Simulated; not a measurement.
MoPt2:
```xyz
3
Lattice="-1.6664 1.6664 4.1112 1.6664 -1.6664 4.1112 1.6664 1.6664 -4.1112" Properties=species:S:1:pos:R:3 pbc="T T T"
Mo     0.0000     0.0000     0.0000
Pt     0.0000     0.0000     2.7445
Pt     0.0000     0.0000     5.4778
```

Relaxed with PBEsol. Special points in fractions of this cell's reciprocal vectors: Γ (0.000, 0.000, 0.000); X (0.000, 0.000, 0.500); P (0.250, 0.250, 0.250); N (0.000, 0.500, 0.000); M (0.500, 0.500, -0.500); S (0.291, 0.709, -0.291); S0 (-0.291, 0.291, 0.291); R (-0.082, 0.082, 0.500); G (0.500, 0.500, -0.082).

**Question.** List the band energies nearest the Fermi level at these points for PBEsol in a plane-wave PAW code.

**Answer.** In eV from the Fermi level; about four levels below and three above (degenerate sets whole), none deeper than 8.9 eV; points with the same levels are listed once.

```tsv
k	below	above
Γ	-2.18 -1.26 -0.89 -0.89	0.43 1.20 4.39
X	-1.81 -1.79 -1.66 -0.69	0.49 1.26 1.80
P	-2.12 -2.12 -1.80 -1.66	0.69 1.26 3.83 3.83
N	-1.68 -1.04 -0.64 -0.32	0.83 1.27 1.31
M	-2.87 -2.56 -0.78 -0.71	1.56 1.56 1.63
S	-1.57 -1.37 -1.13 -1.01	0.41 0.77 0.95
R	-2.72 -1.60 -1.58 -0.12	0.54 1.67 1.79
```

Space group I4/mmm (MoSi2 or CaC2 type). The cell is a constructed one: a structure type filled with these elements; neither database checked (COD, Materials Project) lists it. COD files the formula under space group No. 71, so this cell is another polymorph or a model. Whether it is the stable phase at ambient conditions was not checked. The cell was relaxed with PBEsol under the symmetry of its start; of distortions, only those at the zone centre were tested. No spin polarisation was allowed. Scalar-relativistic: spin–orbit coupling is off unless named, which matters more the heavier the elements.

Potentials: the earlier of the program's two PAW sets. The files were generated under PBE; for other functionals the program regenerates the frozen cores, and for LDA and PBEsol the local potential too.
